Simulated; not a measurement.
**Is this GaAuC6N6 stable against decomposition?**

The calculation used an electronic-structure code, DFT PBE, scalar-relativistic, plane waves, PAW. Settings: cutoff 420 eV, Γ-centred meshes spaced at most about 0.3 Å⁻¹ (2π included), Gaussian smearing. Spin is collinear in cells that carry moments; the others ran without spin or lost their moments.

Formation energies are uncorrected and refer to the elements' standard structures at the same level (N₂ as a molecule).

These are static total energies at zero pressure. These runs have no spin–orbit coupling, which can matter for Au. The reference form of C is held partly by dispersion forces, which this level lacks. The magnetic state reached may not be the lowest.

The competitors are the elements and 9 reference phases of this chemical system (from databases or known types, among them C2N3, C3N4, CN, Ga2Au, Ga2Au7, Ga3Au, GaAu, GaAu2), relaxed at the same level; other known phases may be missing.

The candidate was reached from: cyanide-bridged rock-salt net of two metals, 0 guest cations a cell.

Space group Fm-3m (No. 225). a = 10.969 Å, b = 10.969 Å, c = 10.969 Å, α = 90.00°, β = 90.00°, γ = 90.00°
```json
{"atom": "Ga", "site": "4a", "symmetry": "m-3m", "x": "0.0000", "y": "0.0000", "z": "0.0000"}
{"atom": "C", "site": "24e", "symmetry": "4m.m", "x": "0.1949", "y": "0.0000", "z": "0.0000"}
{"atom": "Au", "site": "4b", "symmetry": "m-3m", "x": "0.5000", "y": "0.0000", "z": "0.0000"}
{"atom": "N", "site": "24e", "symmetry": "4m.m", "x": "0.3010", "y": "0.0000", "z": "0.0000"}
```

**Question.** Into what would it decompose?

**Answer.** Its formation energy is 0.788 eV/atom. The lowest competing mixture at this composition is this:

```tsv
phase	space group	source	share of atoms	ΔE_f (eV/atom)
Au	-	element	0.0714	-0.0026
C	-	element	0.4286	-0.0002
N₂ gas	-	element	0.3571	0.000
GaN	P6_3mc (No. 186)	Materials Project	0.1429	-0.443
```

The lowest database cells of Au (-0.0026) and C (-0.0002) lie slightly below the reference, hence the non-zero entries.

The mixture lies at -0.064 eV/atom, and the candidate lies 0.85 eV/atom above it. The candidate matches no cell in the subsets of the Crystallography Open Database and the Materials Project at hand. Such a cell could exist only far from equilibrium. It carries parallel moments up to 0.9 μB.
